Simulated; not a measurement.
## Ga₂AsP: other elements on the same sites

Computed with DFT PBEsol, scalar-relativistic, plane waves, PAW. Run with 420 eV cutoff, 12×12×12 k-mesh, Gaussian smearing of 0.02 eV, no spin polarisation.

Starting point, cell and atoms relaxed:

```
Ga P As
1.0
     1.96108    1.13223    6.40863
    -1.96108    1.13223    6.40863
     0.00000   -2.26446    6.40863
Ga P As
2 1 1
Cartesian
  0.0000 0.0000 19.1779
  0.0000 0.0000 9.6625
  0.0000 0.0000 12.0183
  0.0000 0.0000 2.3995
```

Each substitution replaces an element on all its sites; cell and atoms are then relaxed within the symmetry of the start. The crystals needn't be the stable forms of their compositions. Lengths are those of the primitive cell. Mesh and smearing follow each crystal's size and gap, and all runs are without spin polarisation.

Spin-orbit coupling is left out, which matters for the bands and energies of heavy elements.

(1) Give the relaxed structure after As→N, Ga→In.

(2) Give the relaxed structure after As→Bi, P→Sb.

Answers

(1)
```
In P N
1.0
     1.90856    1.10191    6.38324
    -1.90856    1.10191    6.38324
     0.00000   -2.20381    6.38324
In P N
2 1 1
Direct
  0.01263 0.01263 0.01263
  0.48958 0.48958 0.48958
  0.62229 0.62229 0.62229
  0.12550 0.12550 0.12550
```
It takes space group R3m (No. 160, trigonal). The conventional cell has a = 3.817 Å, b = 3.817 Å, c = 19.150 Å, α = 90.00°, β = 90.00°, γ = 120.00°. In (site symmetry 3m) is surrounded by 1 N at 2.16 Å and 3 P at 2.46 Å. In (site symmetry 3m) is surrounded by 3 N at 2.28 Å and 1 P at 2.54 Å. P (site symmetry 3m) has 4 In at 2.46 to 2.54 Å as nearest neighbours. N (site symmetry 3m) is surrounded by 4 In at 2.16 to 2.28 Å.

(2)
```
Ga Sb Bi
1.0
     2.19815    1.26910    7.19068
    -2.19815    1.26910    7.19068
     0.00000   -2.53820    7.19068
Ga Sb Bi
2 1 1
Direct
  0.99790 0.99790 0.99790
  0.50223 0.50223 0.50223
  0.62510 0.62510 0.62510
  0.12477 0.12477 0.12477
```
The structure is trigonal, space group R3m (No. 160). Conventional cell: a = 4.396 Å, b = 4.396 Å, c = 21.572 Å, α = 90.00°, β = 90.00°, γ = 120.00°. Ga (site symmetry 3m) has 3 Sb at 2.68 Å and 1 Bi at 2.74 Å as nearest neighbours. Around Ga (site symmetry 3m) lie 1 Sb at 2.65 Å and 3 Bi at 2.71 Å. Sb (site symmetry 3m) is surrounded by 4 Ga at 2.65 to 2.68 Å. Around Bi (site symmetry 3m) lie 4 Ga at 2.71 to 2.74 Å.

Time and hardware: 5 of the runs behind this (PBEsol cell relaxation; inputs of 4 atoms) took 21 s to 3.1 min of wall time each (median 2.5 min), on 1 to 4 threads of Arm Neoverse V2 or Intel Xeon 6975P-C (Granite Rapids). Launch command of the longest: `dft run input.yaml --threads 1 --pin off --max-ram 2560MiB --backend cpu --events-out ev --progress --plain --runs-dir out`. The hosts were shared with other jobs. The program was a development build.
